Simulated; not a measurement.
A calculation with the unnamed code. Plane-wave DFT: natural occupations of the f shells on orthogonalised atomic orbitals at the end of the run, rising, by spin; atoms or cell relaxed as the task says.

```
cell
1.0
     4.0117    0.0000    3.9760
     4.0117    0.0000   -3.9760
     2.0059    8.2237    0.0000
Gd Lu Ni Si
3 1 4 8
Direct
  0.8183 0.0733 0.2149
  0.3211 0.5686 0.2133
  0.1844 0.9340 0.7845
  0.6769 0.4270 0.7882
  0.7153 0.9652 0.6439
  0.2086 0.4623 0.6429
  0.2881 0.0361 0.3571
  0.7828 0.5348 0.3572
  0.6426 0.8956 0.9191
  0.1422 0.4004 0.9181
  0.3534 0.1110 0.0832
  0.8508 0.6042 0.0764
  0.5047 0.7443 0.5010
  0.9964 0.2506 0.4995
  0.5021 0.2475 0.4995
  0.9985 0.7522 0.4989
```

Starting moments (μB): Gd number 1 7, Gd number 2 7, Gd number 3 7; others 0.

| quantity | value |
| --- | --- |
| cell charge | 0 e |
| spin | collinear |
| scf start | atoms |
| lower state search | off |
| functional | PBE |
| wave cutoff | 420 eV |
| k mesh | 4, 4, 4 |
| k shift | 0, 0, 0 mesh steps |
| gaussian smearing | 0.05 eV |
| task | relax cell and atoms |

How are the f shells occupied at the end?



| shell atom | shell element | shell spin | shell occupation 1 (e) | shell occupation 2 (e) | shell occupation 3 (e) | shell occupation 4 (e) | shell occupation 5 (e) | shell occupation 6 (e) | shell occupation 7 (e) |
| --- | --- | --- | --- | --- | --- | --- | --- | --- | --- |
| 1 | Gd | up | 1 | 1 | 1 | 1 | 1 | 1 | 1 |
| 1 | Gd | down | 0.01 | 0.01 | 0.02 | 0.02 | 0.02 | 0.02 | 0.03 |
| 2 | Gd | up | 1 | 1 | 1 | 1 | 1 | 1 | 1 |
| 2 | Gd | down | 0.01 | 0.01 | 0.02 | 0.02 | 0.02 | 0.02 | 0.03 |
| 3 | Gd | up | 1 | 1 | 1 | 1 | 1 | 1 | 1 |
| 3 | Gd | down | 0.01 | 0.01 | 0.02 | 0.02 | 0.02 | 0.02 | 0.03 |

Caveats: Gd without a U keeps its half-filled shell, but its 4f levels lie too near the Fermi level; occupations loosely converged; open f or d shells may hold a state above the lowest.

The PBE cell relaxation behind this (16 atoms in its input) took 6.9 min of wall time on 8 threads of Arm Neoverse V1, with a peak memory of 2.7 GiB. The command was `dft run input.yaml --threads 8 --pin off --max-ram 14336MiB --backend cpu --events-out ev --progress --plain --runs-dir out`. The host was shared with other jobs. The program was a development build.
